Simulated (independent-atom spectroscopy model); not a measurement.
X-ray fluorescence of Sr₃La₂FeCo₄O₁₅

Material: Sr₃La₂FeCo₄O₁₅, density 6.134 g/cm³ (from a DFT-relaxed cell). Calculated with the Sherman equation for a thick sample under monochromatic light: primary fluorescence only, ideal detector. Only a fixed set of main lines is modelled (Kα, Kβ; from Sc Lℓ, Lη, Lα, Lβ1-4,6,15, Lγ1-3; from Gd Mα and Mβ, which are rough), and Siegbahn partners within 80 eV are merged at their weighted mean. Lines under 1 keV or 0.3 % are left out.

Conditions: 40 keV photons, incidence 45°, take-off 45° from the surface.

```tsv
energy (keV)	assignment	relative intensity	depth (μm)
4.649	La Lα1,2	0.81	4.2
5.042	La Lβ1	0.52	5.2
6.925	Co Kα1,2	0.85	5.7
14.142	Sr Kα1,2	14.9	20
15.832	Sr Kβ1,3	3.0	26
16.085	Sr Kβ2	0.40	27
33.034	La Kα2	53.6	63
33.442	La Kα1	100.0	64
37.720	La Kβ3	11.5	73
37.801	La Kβ1	22.3	73
38.728	La Kβ2	7.5	75
```

The depth is the 1/e sampling depth of each line in this geometry.

No peak is listed for Fe, O: its lines are not excited, lie outside the range or fall under the cut.
